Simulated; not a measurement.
CuNi3N, in the lowest among the structures calculated here: Pm-3m (No. 221), cP5, anti-perovskite type; a = 3.684 Å, b = 3.684 Å, c = 3.684 Å, α = 90.00°, β = 90.00°, γ = 90.00°; Cu 1b (0.500, 0.500, 0.500); Ni 3d (0.000, 0.000, 0.500); N 1a (0.000, 0.000, 0.000). Calculation: PBEsol (plane waves to 420 eV, PAW, scalar-relativistic). Element references, the lowest calculated here: Ni (Fm-3m, ferromagnetic), Cu (Fm-3m), N (Pa-3); gases are represented by their molecular solids.

Total energies (eV/atom, σ → 0; comparable only within this code, potentials and settings):

```json
[
 {"phase": "CuNi3N (Pm-3m)", "E (eV/atom)": "-4876.498"},
 {"phase": "Ni (Fm-3m)", "E (eV/atom)": "-5804.974"},
 {"phase": "Cu (Fm-3m)", "E (eV/atom)": "-6588.774"},
 {"phase": "N (Pa-3)", "E (eV/atom)": "-378.482"},
 {"phase": "Ni3N (P6₃22)", "E (eV/atom)": "-4448.396"}
]
```

Task: What is the formation energy of this Pm-3m form of CuNi3N from the elements?

Result: E_f = -4876.498 − [1 × (-6588.774) + 3 × (-5804.974) + 1 × (-378.482)] / 5 = -0.06 eV/atom (-0.3 eV per formula unit).

Task: Is it stable against the other phases calculated?

Result: Yes: the most favourable decomposition, CuNi3N → Cu + Ni3N (Cu Fm-3m, Ni3N P6₃22), costs 0.03 eV/atom.

Task: Over what range of chemical potentials is CuNi3N stable among the phases calculated here? Give the corners of its window as Δμ = μ − μ(element).

Result: 
| in equilibrium with | Δμ(Cu) (eV) | Δμ(N) (eV) | Δμ(Ni) (eV) |
|---|---|---|---|
| Cu + N | 0.0 | 0.0 | -0.1 |
| Ni + Cu | 0.0 | -0.3 | 0.0 |
| Ni3N + N | -0.1 | 0.0 | -0.1 |
| Ni3N + Ni | -0.1 | -0.2 | 0.0 |

At every corner Σ nΔμ equals the formation energy, about -0.3 eV per formula unit; the corners carry the error of several atoms' energies, a few 0.01 eV.

This is the hull of the energies calculated here, no anion corrections; phases that were not calculated are missing from it. Values are rounded to 0.01 eV/atom. Both compounds are non-magnetic here: runs started with parallel and with antiparallel moments on Ni ended without moments.
